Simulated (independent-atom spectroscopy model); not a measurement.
**Ho₅Ni₂Bi: ion backscattering**

Material: Ho₅Ni₂Bi, density 9.839 g/cm³ (from a DFT-relaxed cell). Calculated for a thin film: kinematic factor at the mean atomic weight, Rutherford cross section in the laboratory frame with L'Ecuyer screening, area = atoms × cross section. Energy loss, isotope splitting and nuclear resonances are left out, resolution is ideal, and atoms about as light as the ion give no peak.

Conditions: 2 MeV ⁴He ions, scattering angle 150°.

```
energy (keV)  assignment  relative intensity  kinematic factor  cross section (b/sr)
        1550          Ni                 7.0            0.7750                  1.15
        1827          Ho               100.0            0.9134                  6.58
        1862          Bi                30.6            0.9310                  10.1
```
